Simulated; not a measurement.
Mg$_{2}$Si (fluorite or antifluorite type, Fm-3m) at seven volumes, DFT-r²SCAN with PAW potentials, scaled uniformly. One row is withheld.

```
V (Å³/atom)  P (GPa)  gap on the k-mesh (eV)
-----------  -------  ----------------------
19.307          6.61                    0.33
19.944          4.07                    0.37
20.580          1.88                    0.41
21.217          0.00                    0.45
21.853         -1.62                    0.48
22.490         -3.02                    0.51
23.126             ?                       ?
```

Problem. Fit the shown pressures and predict the withheld one.

Solution. P = (3/2)B₀(x^(7/2) − x^(5/2))[1 + (3/4)(B′ − 4)(x − 1)] with x = (V₀/V)^(2/3). Least squares on the six rows gives V₀ = 21.217 Å³/atom, B₀ = 58.2 GPa, B′ = 3.95. At V = 23.126, x = 0.9442 and P = -4.23 GPa. The run itself gave -4.22 GPa.

Problem. Do the same for the gap.

Solution. A parabola in y = ln(V/V₀) gives E_g = 0.45 + (1.2)y + (-1)y² eV, with coefficients rounded; at y = 0.0862 the unrounded fit gives 0.54 eV. The run gave 0.53 eV.

The cell was relaxed with r²SCAN under the symmetry of its start; phonons on a q-mesh show no instability.

Potentials: the later of the program's two PAW sets.
